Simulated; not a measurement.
In the unnamed program at the r²SCAN level (PAW), CaZn2P2 in the trigonal phase (P-3m1; Ca on 1a, Zn on 2d, P on 2d) relaxes to a = 4.013 Å, c = 6.813 Å. Its formation energy from the elements is -0.85 eV/atom, with no fitted shifts.

The Kohn–Sham gap is 1.12 eV (indirect). The valence maximum lies at Γ and the conduction minimum at M (3 equivalent valleys). The screened hybrid HSE06 puts the gap at 1.52 eV. The electron mass is 0.13, 1.1, 1.3 mₑ (principal values).

The bulk modulus is 740 kbar. Bader charges are Ca +1.45, Zn +0.64, P -1.36 e.

The first step of the workflow began from a Materials Project structure, measured or hypothetical; the Crystallography Open Database files this formula in space group No. 164, but the cells were not matched. Whether it is the stable phase at ambient conditions was not checked. The cell was relaxed with r²SCAN under the symmetry of its start; whether a distortion lowers the energy is not shown. The references are the lowest solids computed at this level, not always the standard phases.

Potentials: the later of the program's two PAW sets.
